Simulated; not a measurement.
Method: DFT PBE, scalar-relativistic, plane waves, PAW. All cells share a 420 eV cutoff and Γ-centred k meshes spaced about 0.3 Å⁻¹ or finer (0.25 for metals, 2π included). No spin polarisation.

A search for In3TeMo3 relaxed 20 candidates briefly (structure types from databases with the species swapped, cells proposed by chemical analogy and random cells on Wyckoff sites, of up to 14 atoms) and refined the best few.

Formation energies are uncorrected and refer to the elements' standard structures at the same level.

Question: What is the best cell found for In3TeMo3?

Answer: Space group P6_3/m (No. 176), hexagonal, a = 9.153 Å, c = 4.506 Å. In has 1 Te at 3.03 Å, 4 Mo at 3.04–3.14 Å, 2 In at 3.08 Å and 2 Te at 3.47 Å; around Te lie 3 In at 3.03 Å and 6 In at 3.47 Å; Mo is surrounded by 6 Mo at 2.59–2.71 Å and 4 In at 3.04–3.14 Å. It came from a cell proposed by chemical analogy (P6_3/m). The next of the refined candidates lies 85 meV/atom higher. Its energy over the elements is +0.36 eV/atom, and it has no gap on the mesh. Its phonons weren't computed.

```
In Te Mo
1.0
     9.15258    0.00000    0.00000
    -4.57629    7.92637    0.00000
     0.00000    0.00000    4.50596
In Te Mo
6 2 6
Direct
  0.37418 0.97389 0.25000
  0.59971 0.62582 0.25000
  0.62582 0.02611 0.75000
  0.40029 0.37418 0.75000
  0.02611 0.40029 0.25000
  0.97389 0.59971 0.75000
  0.33333 0.66667 0.75000
  0.66667 0.33333 0.25000
  0.83875 0.00457 0.25000
  0.99543 0.83418 0.25000
  0.16582 0.16125 0.25000
  0.00457 0.16582 0.75000
  0.83418 0.83875 0.75000
  0.16125 0.99543 0.75000
```

It is the lowest found for this formula, but the separate elements lie lower; larger cells weren't tried. These runs have no spin–orbit coupling, which can matter for Te. The reference form of Te is held partly by dispersion forces, which this level lacks. The runs of the search kept here took about 220 CPU minutes on Arm Neoverse V2, a shared host. Some candidate types were left out of the draw beforehand, so a known form may be missing.
